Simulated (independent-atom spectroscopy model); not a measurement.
Simulated ion backscattering from a thin film (Rutherford cross sections with L'Ecuyer screening, mean atomic weights, no energy loss or resonances); ideal resolution, and atoms about as light as the ion give no peak. Conditions: 2 MeV ⁴He ions, scattering angle 150°.

Question: Which composition gives this spectrum?

| energy (keV) | relative intensity |
| --- | --- |
| 1811 | 74.8 |
| 1862 | 100.0 |

In this model the signal per atom, relative to the largest, is 0.561 for the peak at 1811, 1.00 for the peak at 1862.

A. SmBi
B. Sm₂Bi
C. Sm₄Bi₃
D. SmBi₃

Answer: C. Assignments: 1811 Sm, 1862 Bi. Intensity over signal per atom gives Sm 74.8/0.561 ≈ 130, Bi 100.0/1.00 ≈ 100, in the ratio 4 : 3.
